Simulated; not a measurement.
# Cd₂Se₃ and its competing phases

Computed with DFT PBE, scalar-relativistic, plane waves, PAW. Settings: cutoff 420 eV, Γ-centred meshes spaced at most about 0.3 Å⁻¹, and about 0.25 Å⁻¹ or finer for metals (2π included), Gaussian smearing. No spin polarisation.

Energies over the elements count from the elements' standard structures at the same level, with no fitted energy shifts.

Temperature and zero-point effects are left out. The reference form of Se is held partly by dispersion forces, which this level lacks.

The competitors are the elements and 2 reference phases of this chemical system (from databases or known types: CdSe, CdSe2), relaxed at the same level; other known phases may be missing.

The candidate was reached from: Tl2F3 type (Pm-3m).

```yaml
crystal:
  lattice:
    - [5.23345, 0.00000, 0.00000]
    - [0.00000, 5.23345, 0.00000]
    - [0.00000, 0.00000, 5.23345]
  atoms:
    - { symbol: Cd, position: [0.50000, 0.50000, 0.50000] }
    - { symbol: Cd, position: [0.00000, 0.00000, 0.00000] }
    - { symbol: Se, position: [0.50000, 0.00000, 0.00000] }
    - { symbol: Se, position: [0.00000, 0.50000, 0.00000] }
    - { symbol: Se, position: [0.00000, 0.00000, 0.50000] }
```

Task: Is it stable, and against what?

Result: Not stable. Its formation energy is 0.442 eV/atom. The lowest competing mixture at this composition is this:

```tsv
phase	space group	source	share of atoms	ΔE_f (eV/atom)
Se	-	element	0.2000	0.000
CdSe	F-43m (No. 216)	Materials Project	0.8000	-0.633
```

The mixture lies at -0.506 eV/atom, and the candidate lies 0.95 eV/atom above it. The candidate matches no cell in the subsets of the Crystallography Open Database and the Materials Project at hand. A phase this far over the hull is unlikely to be made.
